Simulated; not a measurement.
CsI:
```yaml
crystal:
  lattice:
    - [4.66629, 0.00000, 0.00000]
    - [0.00000, 4.66629, 0.00000]
    - [0.00000, 0.00000, 4.66629]
  atoms:
    - { symbol: Cs, position: [0.00000, 0.00000, 0.00000] }
    - { symbol: I, position: [0.50000, 0.50000, 0.50000] }
```

Relaxed with PBE.

### Question
Give charges and volumes of the independent atoms from Bader basins, PBE (plane waves, PAW).

### Answer


| atom | Bader charge (e) | Bader volume (Å³) |
|---|---|---|
| Cs1 | +0.81 | 42.4 |
| I2 | -0.81 | 59.2 |

Space group Pm-3m (CsCl type). The PBE relaxation kept the symmetry of its start. Spin–orbit coupling is left out wherever it is not named.

Potentials: the later of the program's two PAW sets.
